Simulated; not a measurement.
TaN₄Si₂:
```
CELL_PARAMETERS angstrom
      2.96705     0.00000     0.00000
     -1.48353     2.56954     0.00000
      0.00000     0.00000    40.00000
ATOMIC_POSITIONS crystal
  N  0.33333 0.66667 0.41251
  Si 0.66667 0.33333 0.42476
  N  0.66667 0.33333 0.46853
  Ta 0.00000 0.00000 0.50000
  N  0.66667 0.33333 0.53147
  Si 0.66667 0.33333 0.57524
  N  0.33333 0.66667 0.58749
```
The layer is periodic in x and y and isolated along z.

Relaxed with PBE.

### Question
All from PBE (plane waves, PAW), unless another level is named. Give the highest zone-centre frequency.

### Answer
991 cm^-1.

### Question
And the dynamical stability at Γ?

### Answer
no clearly imaginary mode.

Space group P-6m2 (MA2Z4 (prismatic core, outer Z over the empty site)-type). The layer was typed in or built on a layer type; whether it exists free-standing was not checked. The PBE relaxation kept the symmetry of its start. The workflow began spin-polarised and lost its moments. The cell computed holds one Ta atom, so no antiferromagnetic order was within reach. As this level gives no gap, phonon frequencies hold no LO–TO term and depend on the k-mesh and smearing (Fermi–Dirac, 0.1 eV here). Scalar-relativistic: spin–orbit coupling is off unless named, which matters more the heavier the elements.

Potentials: the later of the program's two PAW sets.
